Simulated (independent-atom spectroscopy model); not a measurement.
Calculated by the mixture rule from the Elam, Ravel and Sieber tables (narrow beam).

**Question.** What fraction of a narrow beam of 55.4 keV photons passes 0.058 mm of Th₁₁Ru₁₂C₁₈ (density 10.484 g/cm³)?

**Answer.** The formula mass is 3981 g/mol (xraylib weights).

| element | atoms | mass fraction | μ/ρ (cm²/g) | product |
| --- | --- | --- | --- | --- |
| Th | 11 | 0.6410 | 8.082 | 5.181 |
| Ru | 12 | 0.3047 | 5.992 | 1.825 |
| C | 18 | 0.0543 | 0.1801 | 0.009779 |

The sum is μ/ρ = 7.016 cm²/g, so μ = 73.56 cm⁻¹ and the transmission is exp(−μt) = 0.653.
